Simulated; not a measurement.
Property card for Ni

Ni:
```
Ni
1.0
    0.00000     2.51254     2.51254
    2.51254     0.00000     2.51254
    2.51254     2.51254     0.00000
Ni
2
Direct
  0.00000   0.00000   0.00000
  0.25000   0.25000   0.25000
```
Starting moments (μB, in the order of the atoms Ni Ni): 0.9 0.9.

Space group Fd-3m (No. 227), diamond; conventional cell a = 5.0251 Å, b = 5.0251 Å, c = 5.0251 Å, α = 90.00°, β = 90.00°, γ = 90.00°.

Method: plane-wave PAW r²SCAN. Structure relaxed to zero pressure with the same functional. Other levels are named where they apply.

Cell and energy:

| Property | Value |
|---|---|
| Volume per atom | 15.86 Å³ |
| Density | 6.14 g/cm³ |

Electronic structure:

| Item | Value |
|---|---|
| Electronic character | metallic (no gap) |
| Density of states at the Fermi level | 1.4 states/eV per atom (mean over ±0.08 eV) |

Magnetism:

| Quantity | Result |
|---|---|
| Magnetic order | ferromagnetic |
| Net moment | 0.85 μB per atom |

Mechanics:

| Item | Value |
|---|---|
| Bulk modulus (Birch–Murnaghan fit) | 997 kbar |
| Pressure derivative B′ | 5.3 |

The start of the workflow was typed in or built on a structure type; neither database checked (COD, Materials Project) lists it. It is not the phase usual at ambient conditions (space group No. 225). The r²SCAN relaxation kept the symmetry of its start; whether a distortion lowers the energy is not shown. The final state is ferromagnetic, chosen from 4 collinear starts compared on coarse meshes (ties went to the first, and starts can fall back to one state), not a proven ground state. Other orbital occupations within this spin state were not tried. For itinerant 3d metals, meta-GGAs of the SCAN family and hybrids are commonly reported to give too large moments.

Potentials: the later of the program's two PAW sets.
